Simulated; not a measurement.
**Is this Mg₂ZnO₃ stable against decomposition?**

These are results of DFT PBE, scalar-relativistic, plane waves, PAW, not measurements. All cells share a 420 eV cutoff and Γ-centred k meshes spaced about 0.3 Å⁻¹ or finer (0.25 for metals, 2π included). No spin polarisation.

The zero of energy is the elements' standard structures at the same level (O₂ as a molecule); no fitted shifts are applied.

All energies are static (0 K, no zero-point motion).

The competitors are the elements and 14 reference phases of this chemical system (from databases or known types, among them Mg2Zn, Mg2Zn11, Mg3Zn, Mg3ZnO4, Mg5Zn, MgO, MgO2, MgZn), relaxed at the same level; some compounds that the part of the Crystallography Open Database at hand lists (Mg21Zn25, Mg4Zn7) aren't among them, so the margin is a lower bound.

The candidate was reached from: a cell proposed by chemical analogy.

```
CELL_PARAMETERS angstrom
4.94154 -2.85185 0.00000
4.94154 2.85185 0.00000
0.00000 0.00000 5.20830
ATOMIC_POSITIONS crystal
Mg 0.49826 0.83438 0.50093
Mg 0.83438 0.49826 0.00093
Mg 0.50174 0.16562 0.00093
Mg 0.16562 0.50174 0.50093
Zn 0.83196 0.16804 0.50342
Zn 0.16804 0.83196 0.00342
O 0.83237 0.50388 0.61706
O 0.49612 0.16763 0.61706
O 0.16761 0.83239 0.61558
O 0.50388 0.83237 0.11707
O 0.16763 0.49612 0.11707
O 0.83239 0.16761 0.11558
```

Problem. Is it stable, and against what?

Solution. Not stable. Its formation energy is -2.226 eV/atom. The lowest competing mixture at this composition is this:

```csv
phase,space group,source,share of atoms,ΔE_f (eV/atom)
MgO,Fm-3m (No. 225),Materials Project,0.6667,-2.685
ZnO,P6_3mc (No. 186),Materials Project,0.3333,-1.424
```

The mixture lies at -2.265 eV/atom, and the candidate lies at least 39 meV/atom above it. The candidate matches no cell in the subsets of the Crystallography Open Database and the Materials Project at hand. Phonons aren't part of this comparison.
